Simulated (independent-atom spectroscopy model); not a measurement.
Hf₂Rh: neutron scattering length density

Material: Hf₂Rh, density 13.196 g/cm³ (from a DFT-relaxed cell). Calculated from tabulated bound coherent scattering lengths (real part) and cross sections, with absorption scaled as 1/v; nuclear scattering only. The compound holds a resonant absorber, so the scattering length and the 1/v rule are uncertain.

Input settings:

```yaml
task: "neutron"
elements: ["Hf", "Rh"]
counts: [2, 1]
density: 13.196   # g/cm^3
wavelength: 1.798   # A
hydrogen: "none present"
```

Wavelength 1.798 Å.

| Quantity | Value |
| --- | --- |
| Scattering length density | 3.70 × 10⁻⁶ Å⁻² |
| Absorption coefficient | 6.10 cm⁻¹ |
| Incoherent coefficient | 0.0950 cm⁻¹ |
| N × coherent cross section (no crystal structure) | 0.338 cm⁻¹ |
| 1/e length, absorption and incoherent | 1.61 mm |
| X-ray scattering length density at Cu Kα (rₑNΣf₁, Henke) | 86.1 × 10⁻⁶ Å⁻² |
